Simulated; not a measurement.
Question: Each is relaxed and computed with PBEsol (plane waves, PAW). Which is the only metal?
A) SiRu, CsCl type
B) SiO2, rutile
C) SiC, zinc blende
D) Si2N2O, Cmc2_1 (Si on 8b, N on 8b, O on 4a)

Answer: A, SiRu, CsCl type. SiRu: metal; SiO2: gap 5.36 eV (direct); SiC: gap 1.24 eV (indirect); Si2N2O: gap 4.94 eV (direct). Not the usual ambient phase: SiO2, rutile. Standing as an ambient phase not checked: SiRu, CsCl type; Si2N2O, Cmc2_1 (Si on 8b, N on 8b, O on 4a). All cells were relaxed under the symmetry of their starts (and spin orders); stability against distortions was not tested throughout. Rows with no word on spin ran without spin polarisation. Scalar-relativistic: spin–orbit coupling is off unless named, which matters more the heavier the elements.

Potentials: the earlier of the program's two PAW sets. The files were generated under PBE; for other functionals the program regenerates the frozen cores, and for LDA and PBEsol the local potential too.
